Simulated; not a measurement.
Relaxed Cu₃Au (Cu3Au type):

```xyz
8
Lattice="7.5610 0.0000 0.0000 0.0000 3.7805 0.0000 0.0000 0.0000 3.7805" Properties=species:S:1:pos:R:3 pbc="T T T"
Cu     0.0000     1.8903     1.8903
Cu     3.7805     1.8903     1.8903
Cu     1.8903     1.8903     0.0000
Cu     5.6708     1.8903     0.0000
Cu     1.8903     0.0000     1.8903
Cu     5.6708     0.0000     1.8903
Au     0.0000     0.0000     0.0000
Au     3.7805     0.0000     0.0000
```

A phonon eigenvector at X = (0.5, 0.0, 0.0) is frozen into this cell: atom i moves by Q times the vector below, so Q is the largest atomic displacement, in Å. The cell is held. It is one choice among 2 degenerate patterns. (q is in reciprocal vectors of the primitive cell; the cell shown is doubled to hold the pattern.)

```
atom      x      y       z
----  -----  -----  ------
Cu1   0.000  0.000  -0.890
Cu2   0.000  0.000   0.890
Au7   0.000  0.000  -1.000
Au8   0.000  0.000   1.000
```

Atoms not listed stay in place.

Computed with PBE (plane waves to 420 eV, PAW, scalar-relativistic). k mesh 6×12×12 (Γ-centred), Fermi-Dirac smearing 0.05 eV. Energies are smeared free energies. With partly filled bands, energies and forces of such displacements shift with the k mesh and the smearing. Cu3Au is run without spin polarisation. Cu3Au was relaxed with its symmetry unable to fall. Spin-orbit coupling is left out, though Au is heavy. ΔE is measured from the undisplaced structure.

Predict the ΔE (meV/cell) at Q (Å) = -0.280, -0.233, -0.187, -0.093, 0.093, 0.140, 0.233, 0.280.


| Q (Å) | ΔE (meV/cell) |
|---|---|
| -0.280 | 443 |
| -0.233 | 304 |
| -0.187 | 193 |
| -0.093 | 48 |
| 0.093 | 48 |
| 0.140 | 108 |
| 0.233 | 304 |
| 0.280 | 443 |

(For displaced atoms, the force is minus the slope of the energy, and its curvature is a force constant, which sets phonon frequencies.)
